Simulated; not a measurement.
NbCuN2:
```
NbCuN2
1.0
    1.56068     0.90106     5.76670
   -1.56068     0.90106     5.76670
    0.00000    -1.80212     5.76670
Nb Cu N
1 1 2
Direct
  0.50000   0.50000   0.50000
  0.00000   0.00000   0.00000
  0.10530   0.10530   0.10530
  0.89470   0.89470   0.89470
```

Tensor components refer to the Cartesian frame of this cell.

Give the high-frequency dielectric tensor and the Born effective charge tensors of the independent atoms from DFPT, plane-wave PAW PBEsol.


ε∞:
```
22.0  0.00  0.00
0.00  22.0  0.00
0.00  0.00  17.3
```
Z* of atom 1 (Nb), rows: field, columns: displacement, in e:
```
9.55  0.00  0.00
0.00  9.55  0.00
0.00  0.00  5.17
```
Z* of atom 2 (Cu), rows: field, columns: displacement, in e:
```
 0.55   0.00   0.00
 0.00   0.55   0.00
 0.00   0.00  -0.38
```
Z* of atom 3 (N), rows: field, columns: displacement, in e:
```
-5.05   0.00   0.00
 0.00  -5.05   0.00
 0.00   0.00  -2.39
```


Space group R-3m. The start of the workflow was typed in or built on a structure type; neither database checked (COD, Materials Project) lists it. Its standing as an ambient phase is unchecked. Symmetry was held in the PBEsol relaxation; of distortions, only those at the zone centre were tested. The workflow began spin-polarised and lost its moments. Spin–orbit coupling is left out wherever it is not named.

Potentials: the earlier of the program's two PAW sets. The files were generated under PBE; for other functionals the program regenerates the frozen cores, and for LDA and PBEsol the local potential too.
